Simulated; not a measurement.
# How far is this CsI2 from the hull?

Level of theory: DFT PBE, scalar-relativistic, plane waves, PAW. All cells share a 420 eV cutoff and Γ-centred k meshes spaced at most about 0.3 Å⁻¹ (about 0.25 or finer for metals, 2π included). No spin polarisation.

The zero of energy is the elements' standard structures at the same level; no fitted shifts are applied.

Temperature and zero-point effects are left out. These runs have no spin–orbit coupling, which can matter for I. In CsI2 P6/mmm an odd number of electrons in the primitive cell allows no gap without spin; a larger cell or a magnetic state could open one. A magnetic state wasn't ruled out in cells without spin, among them CsI2 P6/mmm. The reference form of I is held partly by dispersion forces, which this level lacks.

The competitors are the elements and 4 reference phases of this chemical system (from databases or known types: Cs3I, CsI, CsI3, CsI4), relaxed at the same level; other known phases may be missing.

The candidate was reached from: random cell.

```xyz
3
Lattice="6.0319 0.0000 0.0000 -3.0160 5.2238 0.0000 0.0000 0.0000 4.9009" Properties=species:S:1:pos:R:3 pbc="T T T"
Cs    0.0000    0.0000    2.4505
I     3.0160    1.7413    0.0000
I     0.0000    3.4825    0.0000
```

The lowest competing mixture at this composition:

```csv
phase,space group,source,share of atoms,ΔE_f (eV/atom)
CsI,Fm-3m (No. 225),Materials Project,0.3333,-1.572
CsI3,Pnma (No. 62),COD,0.6667,-0.846
```

**Question.** What are the hull's energy here, the candidate's formation energy and its margin?

**Answer.** The hull lies at -1.088 eV/atom, the weighted sum of the last column. The candidate has -0.872 eV/atom, which is 0.22 eV/atom above it. The candidate matches no cell in the subsets of the Crystallography Open Database and the Materials Project at hand. A phase this far over the hull is unlikely to be made.
